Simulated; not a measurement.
PbS, first-principles data

PbS:
```yaml
crystal:
  lattice:
    - [4.98869, 0.00000, 0.00000]
    - [0.00000, 4.98869, 0.00000]
    - [0.00000, 0.00000, 3.89897]
  atoms:
    - { symbol: Pb, position: [0.50000, 0.00000, 0.33054] }
    - { symbol: Pb, position: [0.00000, 0.50000, 0.66946] }
    - { symbol: S, position: [0.00000, 0.00000, 0.00000] }
    - { symbol: S, position: [0.50000, 0.50000, 0.00000] }
```

Space group P4/nmm (No. 129); conventional cell a = b = 4.9887 Å, c = 3.8990 Å, α = β = γ = 90.00°.

Method: DFT-LDA with PAW potentials. Geometry: relaxed at this level of theory. Other levels are named where they apply.

**Cell and energy**

```json
{
  "volume_per_atom": "24.26 Å³",
  "density": "8.19 g/cm³",
  "Formation energy from the elements (no fitted shifts)": "-0.40 eV/atom"
}
```

**Electronic structure**

```json
{
  "band_gap": "0.31 eV (indirect)",
  "valence_band_maximum": "off the standard path, at k = (0.000, 0.297, 0.242) in fractions of the reciprocal vectors",
  "conduction_band_minimum": "off the standard path, at k = (-0.128, -0.128, 0.385) in fractions of the reciprocal vectors",
  "smallest_direct_gap_on_the_standard_path": "0.73 eV",
  "electron_effective_mass": "0.17, 0.25, 0.62 mₑ (principal values)",
  "hole_effective_mass": "0.24, 0.84, 1.3 mₑ (principal values)"
}
```

**Mechanics**

```json
{
 "Bulk modulus (Birch–Murnaghan fit)": "33.9 GPa",
 "Pressure derivative B′": "7.7",
 "Elastic constants (relaxed ions, GPa)": "C11 = 37.1, C12 = 91.1, C13 = 21.0, C33 = 40.2, C44 = 4.6, C66 = 40.9",
 "mechanical_stability": "unstable (C has a negative eigenvalue)"
}
```

**Phonons**

```json
{
  "Highest zone-centre frequency (without LO–TO term)": "167 cm⁻¹",
  "zone_centre_stability": "no imaginary mode at Γ"
}
```

The start of the workflow was typed in or built on a structure type; neither database checked (COD, Materials Project) lists it. It is not the phase usual at ambient conditions (space group No. 225). The cell was relaxed with LDA under the symmetry of its start. The volume moved by -25 % from the start of the relaxation. A crystal of weakly bound layers computed without a dispersion correction: the cell and the soft elastic constants depend strongly on that. The references are the lowest solids computed at this level, not always the standard phases. Spin–orbit coupling is left out wherever it is not named.

Potentials: the earlier of the program's two PAW sets. The files were generated under PBE; for other functionals the program regenerates the frozen cores, and for LDA and PBEsol the local potential too.
